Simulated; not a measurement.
Screening candidate structures of BaYb2NbRh3

Level of theory: DFT PBE, scalar-relativistic, plane waves, PAW. Each cell gets a short relaxation within its symmetry: 420 eV, a coarse mesh through Γ, smearing of 0.2 eV, at most 16 steps to 0.08 eV/Å and 0.8 GPa. No spin polarisation. Energies are free energies per atom, good to about 0.1 eV/atom between metallic cells, end volumes are rough, and groups of ends are read at 0.1 Å.

The candidates are structure types from databases with the species swapped and random cells on Wyckoff sites, with guessed sizes.

```csv
#,made from,sites,V start (Å³/atom)
1,random sites (P4/mmm),"Ba 1a; Yb 2f; Nb 1d; Rh 2e, 1b",22.4
2,random sites (P4/mmm),"Ba 1c; Yb 2f; Nb 1d; Rh 2g, 1b",22.0
3,random sites (P6/mmm),Ba 1b; Yb 2c; Nb 1a; Rh 3g,19.9
4,random sites (P4mm),"Ba 1a; Yb 2c; Nb 1b; Rh 2c, 1a",22.7
5,random sites (P4mm),"Ba 1b; Yb 2c; Nb 1a; Rh 2c, 1b",21.7
6,random sites (P6/mmm),Ba 1b; Yb 2d; Nb 1a; Rh 3f,22.8
7,random sites (P-3m1),Ba 1b; Yb 2d; Nb 1a; Rh 3e,22.4
8,random sites (P-3m1),Ba 1b; Yb 2d; Nb 1a; Rh 3f,20.4
9,random sites (P4/mmm),"Ba 1b; Yb 2f; Nb 1d; Rh 2g, 1a",24.6
10,Ba3ZnN2O cell (P4/mmm),"Ba 1b; Yb 2h; Nb 1c; Rh 2g, 1d",20.7
11,random sites (P-62m),Ba 1a; Yb 2d; Nb 1b; Rh 3g,21.5
12,InRh3PbS2 cell (R-3m),Ba 3b; Yb 6c; Nb 3a; Rh 9e,18.6
13,random sites (P4/mmm),"Ba 1a; Yb 2e; Nb 1c; Rh 2f, 1d",23.9
14,random sites (P-62m),Ba 1b; Yb 2c; Nb 1a; Rh 3f,23.5
15,random sites (Cmmm),"Ba 2a; Yb 4j; Nb 2b; Rh 4k, 2c",24.7
16,InCo3SnS2 cell (R-3m),Ba 3a; Yb 6c; Nb 3b; Rh 9e,16.9
17,Ba3ZnN2O cell (P4/mmm),"Ba 1c; Yb 2h; Nb 1b; Rh 2g, 1d",20.7
18,random sites (P-6m2),"Ba 1e; Yb 1b, 1f; Nb 1c; Rh 2g, 1d",24.0
19,random sites (P4mm),"Ba 1a; Yb 2c; Nb 1a; Rh 1b, 2c",24.3
20,random sites (P-6m2),"Ba 1b; Yb 2h; Nb 1d; Rh 2i, 1e",19.2
21,random sites (P-6m2),"Ba 1a; Yb 1e, 1b; Nb 1f; Rh 2h, 1c",24.6
22,random sites (P6/mmm),Ba 1a; Yb 2d; Nb 1b; Rh 3f,19.3
23,random sites (P4/mmm),"Ba 1d; Yb 2f; Nb 1b; Rh 1a, 2g",20.8
24,random sites (P4/mmm),"Ba 1d; Yb 2g; Nb 1c; Rh 2h, 1b",20.3
```

Q: What does the screen give?

A: The lowest end has space group R-3m (No. 166) and 22.1 Å³/atom; only candidate 12 reaches it. The lowest start before relaxing, candidate 13, ends close behind. 4 other ends lie within 0.1 eV/atom of it, so the top isn't resolved yet.

| # | E start (eV/atom) | E end (eV/atom) | end group | V end (Å³/atom) | finished | same end as |
| --- | --- | --- | --- | --- | --- | --- |
| 12 | 0.73 | 0.00 | R-3m | 22.1 | yes | - |
| 19 | 0.79 | 0.00 | P4mm | 24.6 | stopped early | - |
| 13 | 0.03 | 0.02 | P4/mmm | 24.6 | yes | - |
| 17 | 4.30 | 0.06 | P4/mmm | 24.3 | yes | - |
| 10 | 2.63 | 0.09 | P4/mmm | 23.4 | yes | - |
| 5 | 0.56 | 0.13 | P4mm | 27.3 | stopped early | - |
| 6 | 0.20 | 0.13 | P6/mmm | 20.7 | yes | - |
| 7 | 0.79 | 0.14 | P6/mmm | 20.5 | yes | 6 |
| 16 | 1.35 | 0.15 | R-3m | 21.7 | yes | - |
| 4 | 0.85 | 0.19 | P4mm | 24.4 | yes | - |
| 24 | 1.08 | 0.22 | P4/mmm | 24.9 | yes | - |
| 20 | 2.19 | 0.40 | P-6m2 | 23.2 | yes | - |
| 21 | 0.94 | 0.47 | P-6m2 | 23.2 | yes | - |
| 8 | 0.64 | 0.55 | P6/mmm | 21.8 | yes | - |
| 3 | 0.59 | 0.55 | P6/mmm | 21.9 | yes | 8 |
| 22 | 0.64 | 0.55 | P6/mmm | 21.8 | yes | 8 |
| 23 | 4.00 | 0.59 | P4/mmm | 37.2 | yes | - |
| 18 | 0.79 | 0.67 | P-6m2 | 23.0 | yes | - |
| 11 | 5.14 | 0.76 | P-62m | 45.6 | yes | - |
| 14 | 5.33 | 0.76 | P-62m | 45.2 | yes | 11 |
| 1 | 0.85 | 0.79 | P4/mmm | 23.0 | yes | - |
| 15 | 1.94 | 1.20 | Cmmm | 29.3 | yes | - |
| 9 | 2.93 | 1.50 | P4/mmm | 37.5 | yes | - |
| 2 | 2.57 | 1.68 | P4/mmm | 29.7 | yes | - |

Energies count from the lowest end; groups are read at 0.1 Å. Cells stopped early, at the step cap or the time limit, are upper bounds. Ends are matched loosely, so a merged end can be a slightly distorted copy, and ends listed apart can be strained forms of one structure.

A magnetic state wasn't ruled out in cells without spin, among them P4/mmm at 24.6 Å³/atom, P4/mmm at 24.3 Å³/atom. The 4f shell of Yb is treated without a Hubbard U. The runs shown took about 50 CPU minutes on Arm Neoverse V2, a shared host. Some structure types and database cells were kept out of the candidates from the start, so a known form may be missing.
